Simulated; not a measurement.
The relaxed structure here is a generated cell of Ni: the first start was made by placing the elements on the sites of a structure type, and the end was not matched to a known phase here, so it may be hypothetical. Known forms of Ni include space group No. 225.

A relaxed structure of Ni. These are PBEsol (plane waves to 420 eV, PAW, scalar-relativistic) values and carry that method's errors.

```
CELL_PARAMETERS angstrom
      4.39723     0.00000     0.00000
      0.00000     4.39723     0.00000
      0.00000     0.00000     4.39723
ATOMIC_POSITIONS crystal
  Ni 0.25000 0.00000 0.50000
  Ni 0.75000 0.00000 0.50000
  Ni 0.00000 0.50000 0.25000
  Ni 0.00000 0.50000 0.75000
  Ni 0.50000 0.25000 0.00000
  Ni 0.50000 0.75000 0.00000
  Ni 0.00000 0.00000 0.00000
  Ni 0.50000 0.50000 0.50000
```

Q: Find the space group and the Wyckoff positions (tolerance 0.01 Å).

A: Space group Pm-3n (No. 223); a = 4.397 Å, b = 4.397 Å, c = 4.397 Å, α = 90.00°, β = 90.00°, γ = 90.00°

| atom | site | symmetry | x | y | z |
|---|---|---|---|---|---|
| Ni | 6c | -4m.2 | 0.0000 | 0.5000 | 0.2500 |
| Ni | 2a | m-3. | 0.0000 | 0.0000 | 0.0000 |

Q: Give the shortest distances between elements (the closest pairs, up to four, under 3.6 Å).

A: Ni–Ni 2.20 Å.

```yaml
volume_per_atom: 10.63 Å³
density: 9.17 g/cm³
band_gap: zero (metallic)
Density of states at the Fermi level: about 2.2 states/eV/atom (0.05 eV Fermi–Dirac broadening, 11×11×11 k-mesh)
magnetic_moment: net 0.58 μB/atom, ferromagnetic
```

Spin state reached: ferromagnetic (net 0.58 μB/atom), from parallel starting moments; other spin orders were not run from this start.

The run could not lose the symmetry of its start, so the end can be a saddle point.

All atoms sit on sites fixed by symmetry, so only the cell could relax.
